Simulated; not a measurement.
**A decomposition energy, worked out: RbP2**

The calculation used an electronic-structure code, DFT PBE, scalar-relativistic, plane waves, PAW. All cells share a 420 eV cutoff and Γ-centred k meshes spaced at most about 0.3 Å⁻¹ (about 0.25 or finer for metals, 2π included). No spin polarisation.

Formation energies are uncorrected and refer to the elements' standard structures at the same level. The references include black phosphorus.

All energies are static (0 K, no zero-point motion). In RbP2 R-3m an odd number of electrons in the primitive cell allows no gap without spin; a larger cell or a magnetic state could open one. The reference form of P is held partly by dispersion forces, which this level lacks.

A trial structure of RbP2 (reached from: random cell; relaxed: space group R-3m (No. 166), a = 5.980 Å, c = 9.159 Å) has a formation energy of -0.066 eV/atom. It holds P–P pairs (shortest 2.00 Å). At its composition the lowest mixture among the elements and 5 reference phases computed alike (others may be missing) consists of these:

```json
{"phase": "Rb2P3 (Fmmm)", "source": "Materials Project", "ΔE_f (eV/atom)": "-0.465"}
{"phase": "Rb3P11 (Pbcn)", "source": "Materials Project", "ΔE_f (eV/atom)": "-0.355"}
```

Q: Write the balanced decomposition and find its energy per atom, per formula unit and per mole of formula units.

A: Balancing Rb and P gives 13 RbP2 → 5 Rb2P3 + Rb3P11. The left side holds 39 atoms, and the products take 25/39 (Rb2P3) and 14/39 (Rb3P11) of them. The mixture therefore lies at 25/39 × (-0.465) + 14/39 × (-0.355) = -0.426 eV/atom. The reaction energy is -0.426 − (-0.066) = -0.360 eV/atom. Times 3 atoms that is -1.080 eV per RbP2, and times 96.485 it is -104 kJ per mole of RbP2. Decomposition is downhill, so the trial structure is unstable against this mixture.
